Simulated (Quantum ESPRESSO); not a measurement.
```xyz
3
Lattice="3.4962 0.0000 0.0000 -1.7481 3.0278 0.0000 0.0000 0.0000 16.6000" Properties=species:S:1:pos:R:3 pbc="T T T"
Te     0.0000     0.0000     1.8094
Te     0.0000     0.0000    -1.8094
W      1.7481     1.0093     0.0000
```

The layer was cut from Materials Project entry mp-1019322 and relaxed with PBEsol in a cell 16.6 Å high, with the Coulomb interaction truncated along z.

Question: What does norm-conserving PBEsol (Quantum ESPRESSO, 80 Ry, with spin-orbit coupling) give for the electronic structure near the Fermi level?

Answer: The PBEsol gap is direct, 0.88 eV at K. The valence-band maximum lies 4.42 eV below the vacuum level. 

This is a model layer cut from the bulk structure; whether it is stable on its own was not checked.
